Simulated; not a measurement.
**A Cs vacancy and an I vacancy, 7.54 Å apart on the ideal sites in cubic perovskite CsSnI3, 38 atoms, charge 0**

All numbers come from an electronic-structure code (PAW, plane waves, no spin–orbit coupling) at the single k point (¼, ¼, ¼) without its symmetry partners. The atoms were relaxed with PBEsol in a fixed cell; other functionals are single points on those atoms unless said otherwise. The valence top and gap of the host come from its small cell on a dense mesh, with the band extrema sought between the mesh points, lined up by the mean potential, PBEsol gap 0.15 eV, HSE06 gap 0.52 eV, r²SCAN gap 0.31 eV.

Cell: a = 12.314 Å, b = 12.314 Å, c = 12.314 Å, α = 90.00°, β = 90.00°, γ = 90.00°.

Nearest atoms after relaxation, from the placed atom (for vacancies from the middle of the vacant sites): Sn at 2.10 Å, I at 2.20 Å, I at 2.23 Å.

Chemical potentials μ are those of reference phases of the elements at zero temperature by the same functional (the usual solids, diamond for C, grey Sn, and the molecules H2, N2, O2, F2, Cl2, Br2 and S8).

| functional | E(defect) − E(host) − Σ nμ + q·E_VBM (eV) | monopole (eV) | alignment (eV) | formation energy at E_F = VBM (eV) | moment (μB) | wall time, shared host |
| --- | --- | --- | --- | --- | --- | --- |
| PBEsol | 4.16 | 0.00 | 0.00 | 4.16 | 0 (no spin) | 6.8 s on NVIDIA GB200 (relaxation) |
| HSE06 | 4.42 | 0.00 | 0.00 | 4.42 | 0 (no spin) | 26 s on NVIDIA GB200 |
| r²SCAN | 4.75 | 0.00 | 0.00 | 4.75 | 0 (no spin) | 4.9 s on NVIDIA GB200 |

HSE06 one-electron levels near the gap (the ten most localised at most), from the host's valence top:

```csv
level (eV),spin,filling,atoms sharing it,element of the atom with most weight
0.60,both,0.00,4.6,Sn
```

r²SCAN one-electron levels near the gap (the ten most localised at most), from the host's valence top:

```csv
level (eV),spin,filling,atoms sharing it,element of the atom with most weight
0.29,both,0.00,4.6,Sn
```

All elements are taken at their own reference at once; growth conditions shift these energies, within the limits that competing phases set.

The ideal cubic host may itself distort, and that gain is in these energies.

One k point and a cell of this size can leave errors of several tenths of an eV in such numbers.
